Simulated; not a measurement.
TiC (rock salt)

```xyz
4
Lattice="0.0000 4.2932 4.2932 2.1466 0.0000 2.1466 2.1466 2.1466 0.0000" Properties=species:S:1:pos:R:3 pbc="T T T"
Ti     0.0000     0.0000     0.0000
Ti     2.1466     2.1466     4.2932
C      2.1466     2.1466     2.1466
C      2.1466     4.2932     4.2932
```

The atoms are displaced by Q × the pattern below (from a DFPT mode at L = (0.5, 0.0, 0.0), largest move 1; Q in Å), at fixed cell. (q is in reciprocal vectors of the primitive cell; the cell shown is doubled to hold the pattern.)

| atom | x | y | z |
|---|---|---|---|
| Ti1 | -0.577 | 0.577 | 0.577 |
| Ti2 | 0.577 | -0.577 | -0.577 |

Atoms not listed stay in place.

The numbers are results of PBEsol (plane waves to 420 eV, PAW, scalar-relativistic), not measurements. k mesh 19×19×19 (Γ-centred), Fermi-Dirac smearing 0.05 eV. The energy includes the smearing's −TS. With partly filled bands, energies and forces of such displacements shift with the k mesh and the smearing. The relaxation of TiC began in Pnma and ended in this group. TiC is run without spin polarisation. TiC was relaxed with its symmetry unable to fall. ΔE is measured from the undisplaced structure. The last digit holds for this mesh only.

```tsv
Q (Å)	ΔE (meV/cell)
-0.2800	withheld
-0.2333	1958.9
-0.1867	1271.7
-0.1400	722.8
-0.0933	323.6
-0.0467	81.3
0.0000	0.0
0.0467	81.3
0.0933	323.6
0.1400	722.8
0.1867	1271.7
0.2333	1958.9
0.2800	withheld
```

Question: Fit an even polynomial form (powers 2, 4) to the given rows and predict ΔE at Q = 0.2800.

Answer: Least squares on the 11 given rows: ΔE = (37370)·Q² + (-25450)·Q⁴, in meV/cell with Q in Å; root-mean-square residual 0.17 meV/cell. At 0.2800 the fit gives 2773.4 meV/cell; the calculation gives 2770.5 meV/cell, so the extrapolation is off by 2.9 (+0.1 %). The quadratic term alone would give 2929.8 meV/cell.

(For displaced atoms, the force is minus the slope of the energy, and its curvature is a force constant, which sets phonon frequencies.)
